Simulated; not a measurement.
The relaxed structure here is a generated cell of WC: the first start was made by placing the elements on the sites of a structure type, and the end was not matched to a known phase here, so it may be hypothetical. Known forms of WC include space group No. 187.

A relaxed structure of WC. Space group Pnma (No. 62). Level of theory: r2SCAN (plane waves to 500 eV, PAW, scalar-relativistic).

```cif
data_C4W4
_chemical_formula_sum 'W4 C4'
_space_group_name_H-M_alt 'P 1'
_space_group_IT_number 1
_cell_length_a 5.40910
_cell_length_b 3.96041
_cell_length_c 4.07993
_cell_angle_alpha 90.000
_cell_angle_beta 90.000
_cell_angle_gamma 90.000
loop_
_space_group_symop_operation_xyz
  'x, y, z'
loop_
_atom_site_label
_atom_site_type_symbol
_atom_site_fract_x
_atom_site_fract_y
_atom_site_fract_z
_atom_site_occupancy
W1 W 0.20990 0.25000 0.10502 1
W2 W 0.29010 0.75000 0.60502 1
W3 W 0.79010 0.75000 0.89498 1
W4 W 0.70990 0.25000 0.39498 1
C1 C 0.12242 0.25000 0.59590 1
C2 C 0.37758 0.75000 0.09590 1
C3 C 0.87758 0.75000 0.40410 1
C4 C 0.62242 0.25000 0.90410 1
```

```json
{
 "volume_per_atom": "10.93 Å³",
 "band_gap": "zero (metallic)",
 "Density of states at the Fermi level": "about 0.24 states/eV/atom (0.05 eV Fermi–Dirac broadening, 9×12×12 k-mesh)",
 "shortest_distances": "C–W 2.06 Å; C–C 2.51 Å; W–W 2.88 Å",
 "k-mesh": "9×12×12"
}
```

Band energies at high-symmetry points (eV from the Fermi level; labels of this space group; no spin-orbit coupling), from −5 eV up to 3.1 eV:

| point | energies |
|---|---|
| Γ | -4.94 -4.21 -4.06 -3.79 -3.40 -2.72 -2.68 -2.49 -1.78 -1.57 -0.48 -0.03 0.77 0.91 2.22 2.30 2.61 |
| X | -4.91 -4.91 -4.13 -4.13 -3.86 -3.86 -2.16 -2.16 -1.95 -1.95 0.44 0.44 1.74 1.74 2.41 2.41 2.79 2.79 |
| S | -4.17 -4.17 -4.17 -4.17 -3.07 -3.07 -3.07 -3.07 -2.32 -2.32 -2.32 -2.32 1.43 1.43 1.43 1.43 |
| Y | -4.60 -4.60 -3.84 -3.84 -3.03 -3.03 -2.69 -2.69 -2.59 -2.59 -2.32 -2.32 0.82 0.82 1.55 1.55 2.96 2.96 |
| Z | -3.90 -3.90 -2.95 -2.95 -1.10 -1.10 -0.80 -0.80 0.25 0.25 1.40 1.40 |
| U | -3.99 -3.99 -3.68 -3.68 -0.79 -0.79 -0.12 -0.12 1.36 1.36 2.00 2.00 3.01 3.01 |
| R | -4.07 -4.07 -4.07 -4.07 -0.89 -0.89 -0.89 -0.89 2.05 2.05 2.05 2.05 |
| T | -4.10 -4.10 -2.34 -2.34 -2.10 -2.10 -0.97 -0.97 0.80 0.80 1.61 1.61 |

No spin polarisation in the result.

The run could not lower the symmetry of its start; a shaken copy of this end point relaxes with r2SCAN to P4/nmm (No. 129), 0.25 eV/atom lower.
